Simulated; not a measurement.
Cu₃Au (Cu3Au type)

```cif
data_AuCu3
_chemical_formula_sum 'Cu3 Au1'
_space_group_name_H-M_alt 'Pm-3m'
_space_group_IT_number 221
_space_group_name_Hall '-P 4 2 3'
_cell_length_a 3.73478
_cell_length_b 3.73478
_cell_length_c 3.73478
_cell_angle_alpha 90.000
_cell_angle_beta 90.000
_cell_angle_gamma 90.000
loop_
_atom_site_label
_atom_site_type_symbol
_atom_site_symmetry_multiplicity
_atom_site_Wyckoff_symbol
_atom_site_fract_x
_atom_site_fract_y
_atom_site_fract_z
_atom_site_occupancy
Cu1 Cu 3 c 0.00000 0.50000 0.50000 1
Au1 Au 1 a 0.00000 0.00000 0.00000 1
```

The volume is varied about the relaxed value V₀ at fixed cell shape. Symmetry pins the atoms to their sites.

All values below come from r2SCAN (plane waves to 500 eV, PAW, scalar-relativistic). k mesh 13×13×13 (Γ-centred), Fermi-Dirac smearing 0.05 eV. E stands for the smeared free energy. Cu3Au is run without spin polarisation. Cu3Au was relaxed with its symmetry unable to fall. Spin-orbit coupling is left out, though Au is heavy. ΔE is measured from the relaxed starting cell. The last digit holds for this mesh only.

```
V (Å³/atom)  ΔE (meV/atom)
-----------  -------------
11.721                81.1
11.938                54.2
12.155                33.4
12.373                18.1
12.590                 7.8
12.807                 1.9
13.024                 0.0
13.241                 1.8
13.458                 6.8
13.675                14.7
13.892                25.3
14.109                38.3
14.326                53.4
```

Problem. What bulk modulus B₀ follows from a third-order Birch-Murnaghan fit?

Solution. 160 GPa.

Problem. What is the fitted pressure derivative B₀′?

Solution. 5.2.

(Under strain, the slope of the energy per volume gives the stress and its curvature an elastic modulus.)
